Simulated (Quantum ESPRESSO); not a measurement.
## SrIF: field gradients at the nuclei

```
CELL_PARAMETERS angstrom
      4.27611     0.00000     0.00000
      0.00000     4.27611     0.00000
      0.00000     0.00000     8.97880
ATOMIC_POSITIONS crystal
  Sr 0.50000 0.00000 0.14782
  Sr 0.00000 0.50000 0.85218
  I  0.50000 0.00000 0.67336
  I  0.00000 0.50000 0.32664
  F  0.50000 0.50000 0.00000
  F  0.00000 0.00000 0.00000
```
The geometry is a computed Materials Project entry, not a measured one. It is SrIF in P4/nmm; whether this form has been observed was not checked. Stability against distortions was not tested. The layers lie 3.1 Å apart; this gap hangs on dispersion, and neither it nor the stacking was checked against the measured crystal.

Principal values are ordered |Vxx| ≤ |Vyy| ≤ |Vzz|, η = (Vxx − Vyy)/Vzz, and C_Q = eQVzz/h is given by its size. Cores are frozen. Against all-electron runs on small test molecules, this scheme's |Vzz| missed by −6 to +4 % (−29 % in KF) on F. Sr, I had no test against all-electron runs. Spin–orbit coupling is left out, a limit on I.

Quadrupole moments taken as inputs (sizes, barn, from the tables of PySCF and pymatgen): ⁸⁷Sr 0.305, ¹²⁷I 0.696.

**Question.** What do the calculations give at each independent site (field gradients by PBE PAW (JTH datasets; density from pw.x of a modified build of Quantum ESPRESSO, gradients reconstructed from it by a script), 22.5 Ha, k-mesh 5×5×3 through Γ)?

**Answer.** 
| site | site symmetry | Vzz (a.u.) | η_Q | ∣C_Q∣ (MHz) |
|---|---|---|---|---|
| Sr (atoms 1, 2) | 4mm | 0.376 | 0.00 | 26.9 (⁸⁷Sr) |
| I (atoms 3, 4) | 4mm | -0.617 | 0.00 | 101 (¹²⁷I) |
| F (atoms 5, 6) | -4m2 | -0.040 | 0.00 | – |
